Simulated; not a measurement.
The relaxed structure here is a generated cell of ZnCu2SnSe4: the first start was made by a random draw of sites in a space group, and the end was not matched to a known phase here, so it may be hypothetical. Known forms of ZnCu2SnSe4 include space group No. 82.

One stationary structure of ZnCu₂SnSe₄. Space group P-4 (No. 81). The numbers are results of PBEsol (plane waves to 420 eV, PAW, scalar-relativistic), not measurements.

```cif
data_Cu2Se4SnZn
_chemical_formula_sum 'Cu2 Se4 Sn1 Zn1'
_space_group_name_H-M_alt 'P-4'
_space_group_IT_number 81
_space_group_name_Hall 'P -4'
_cell_length_a 5.48987
_cell_length_b 5.48987
_cell_length_c 7.03686
_cell_angle_alpha 90.000
_cell_angle_beta 90.000
_cell_angle_gamma 90.000
loop_
_atom_site_label
_atom_site_type_symbol
_atom_site_symmetry_multiplicity
_atom_site_Wyckoff_symbol
_atom_site_fract_x
_atom_site_fract_y
_atom_site_fract_z
_atom_site_occupancy
Cu1 Cu 2 f 0.50000 0.50000 0.33374 1
Se1 Se 4 h 0.75698 0.21455 0.22854 1
Sn1 Sn 1 b 0.00000 0.00000 0.50000 1
Zn1 Zn 1 c 0.50000 0.50000 0.00000 1
```

- Volume per atom: 26.51 Å³
- Density: 4.91 g/cm³
- Band gap: zero (metallic)
- Density of states at the Fermi level: about 0.39 states/eV/atom (0.05 eV Fermi–Dirac broadening, 9×9×7 k-mesh)
- Shortest distances: Cu–Se 2.23 Å; Cu–Cu 2.34 Å; Cu–Zn 2.35 Å; Se–Sn 2.61 Å
- k-mesh: 9×9×7

Band energies at high-symmetry points (eV from the Fermi level; labels of this space group; no spin-orbit coupling), from −5 eV up to 5.0 eV:

```tsv
point	energies
Γ	-4.91 -4.46 -4.17 -3.95 -3.95 -3.40 -3.31 -3.01 -2.51 -2.51 -2.38 -2.18 -2.14 -2.14 -1.84 -1.43 -1.32 -1.32 -0.94 -0.90 -0.33 -0.33 1.55 1.55 1.59 2.23 4.06
X	-4.57 -4.02 -3.87 -3.45 -3.41 -3.30 -3.09 -2.95 -2.88 -2.81 -2.32 -2.29 -2.26 -2.22 -1.61 -1.48 -1.29 -1.17 -1.02 -0.77 0.74 1.01 3.04 3.57 3.97 4.39 4.59 4.81
M	-4.11 -4.11 -4.01 -4.01 -3.13 -3.13 -3.04 -2.86 -2.70 -2.70 -2.42 -2.42 -2.22 -2.22 -2.15 -2.11 -0.94 -0.94 0.14 0.35 0.61 1.06 2.82 3.40 3.40 4.22
Z	-4.29 -4.12 -3.88 -3.88 -3.82 -3.28 -3.11 -2.68 -2.68 -2.23 -2.23 -2.19 -2.16 -1.41 -1.30 -1.12 -1.10 -1.10 -0.57 -0.57 0.20 0.69 2.71 2.76 2.76 3.90 3.95 3.95 4.61
R	-4.49 -4.36 -3.77 -3.73 -3.41 -3.09 -2.95 -2.89 -2.79 -2.77 -2.68 -2.25 -2.18 -2.07 -2.04 -1.41 -1.32 -0.96 -0.77 -0.57 0.70 1.48 2.23 3.52 3.71 4.34 4.61
A	-4.25 -4.25 -3.95 -3.87 -3.36 -3.19 -3.19 -2.86 -2.81 -2.69 -2.47 -2.47 -2.21 -2.08 -1.51 -1.51 -0.86 -0.86 0.00 0.28 0.31 1.27 2.20 2.20 3.08 4.11
```

No spin polarisation in the result.

The run could not lose the symmetry of its start, so the end can be a saddle point.
